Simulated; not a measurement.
# GdThN2

The computed numbers are results of PBEsol, scalar-relativistic (collinear spin) in a plane-wave PAW code at 420 eV, Γ-centred 10×10×10 mesh, 0.05 eV Gaussian smearing. The datasets are the program's generated set soft_2.

```xyz
4
Lattice="1.7843 1.0302 5.7901 -1.7843 1.0302 5.7901 0.0000 -2.0603 5.7901" Properties=species:S:1:pos:R:3 pbc="T T T"
Gd    0.0000    0.0000    8.6851
N     0.0000    0.0000   13.0291
N     0.0000    0.0000    4.3411
Th    0.0000    0.0000    0.0000
```

The chain of runs began from a structure of the Materials Project database, expanded in volume; all values here are this work's own. Such entries can be computed or ordered models and not known phases.

Magnetic state: ferromagnetic, site spin moments Gd 6.85 μB.

Question: Which orbitals carry the states at the Fermi level, and how many states are there?

Answer: Within 0.1 eV of it: Th 6d 30 %, Gd 5d 29 %, Th 5f 18 % (shares among the projected shells; no valence p shell of Th is among them; no valence p shell of Gd is among them). The density of states at the Fermi level is about 1.3 states/eV per cell, averaged over 0.3 eV.

Density of states (tetrahedra, averaged over 0.4 eV; states/eV per cell of 4 atoms; energy in eV from the Fermi level; projections on Löwdin-orthogonalised atomic orbitals, summed over sites):

```tsv
E	total	N 2p	Gd 4f up	Gd 4f down	Th 5f down	Th 5f up	Gd 5d up	Gd 5d down	Th 6d up
-5.65	0.0	0.0	0.0	0.0	0.0	0.0	0.0	0.0	0.0
-5.25	0.5	0.2	0.0	0.0	0.0	0.0	0.0	0.0	0.1
-4.85	1.7	0.8	0.1	0.0	0.0	0.0	0.1	0.1	0.2
-4.45	3.4	1.5	0.7	0.0	0.0	0.0	0.1	0.1	0.2
-4.05	14.9	1.7	12.2	0.0	0.0	0.0	0.1	0.1	0.2
-3.65	7.9	2.9	3.4	0.0	0.1	0.1	0.2	0.3	0.3
-3.25	4.3	2.5	0.5	0.0	0.1	0.1	0.2	0.1	0.3
-2.85	3.2	1.9	0.2	0.0	0.1	0.1	0.1	0.2	0.2
-2.45	5.6	3.5	0.2	0.1	0.2	0.1	0.3	0.3	0.3
-2.05	5.1	3.3	0.1	0.0	0.1	0.2	0.3	0.2	0.2
-1.65	0.8	0.6	0.0	0.0	0.0	0.0	0.0	0.0	0.0
-1.25	0.3	0.1	0.0	0.0	0.0	0.0	0.0	0.0	0.0
-0.85	0.6	0.1	0.0	0.0	0.0	0.0	0.1	0.1	0.1
-0.45	0.9	0.1	0.0	0.0	0.1	0.1	0.1	0.1	0.1
-0.05	1.3	0.1	0.0	0.1	0.1	0.1	0.2	0.2	0.1
0.35	1.7	0.1	0.0	0.3	0.2	0.2	0.2	0.2	0.2
0.75	2.3	0.1	0.0	0.8	0.2	0.2	0.2	0.2	0.2
1.15	11.0	0.1	0.0	9.4	0.3	0.3	0.2	0.2	0.2
1.55	7.0	0.2	0.0	5.3	0.3	0.4	0.3	0.2	0.2
1.95	3.1	0.2	0.0	0.6	0.6	0.6	0.3	0.2	0.2
2.35	4.8	0.2	0.0	0.2	1.5	1.6	0.3	0.3	0.3
2.75	5.0	0.2	0.0	0.1	1.8	1.7	0.3	0.2	0.3
3.15	7.0	0.3	0.0	0.1	2.6	2.9	0.3	0.2	0.2
3.55	6.8	0.1	0.0	0.0	3.1	2.5	0.2	0.1	0.2
3.95	4.0	0.4	0.0	0.0	1.0	1.4	0.5	0.1	0.2
4.35	6.8	0.8	0.0	0.0	2.1	1.8	0.6	0.5	0.3
4.75	4.9	0.7	0.0	0.0	0.8	1.1	0.9	0.4	0.4
5.15	5.2	0.7	0.0	0.0	0.9	0.7	0.8	0.8	0.4
5.55	4.1	0.5	0.0	0.0	0.5	0.4	0.6	0.7	0.5
5.95	3.7	0.4	0.0	0.0	0.3	0.2	0.6	0.7	0.5
```

Without a U the 4f levels of Gd lie too near the Fermi level, so their share of the states there, and what hangs on it, is overstated. Spin–orbit coupling, which matters for such heavy elements, is left out. The run wasn't fully tested for a lower electronic state. Site moments are of spin, integrated over atomic spheres. Only parallel moments were tried, so the real magnetic order may be another.

Run time: a run of the calculation behind this (4 atoms in its input, 2 SCF iterations) needed 35 s of wall time on 4 threads (processor not recorded). Launch command: `dft run input.yaml --threads 4 --pin off --max-ram 4096MiB --backend cpu --events-out ev --progress --plain --runs-dir out`. The program was a development build.
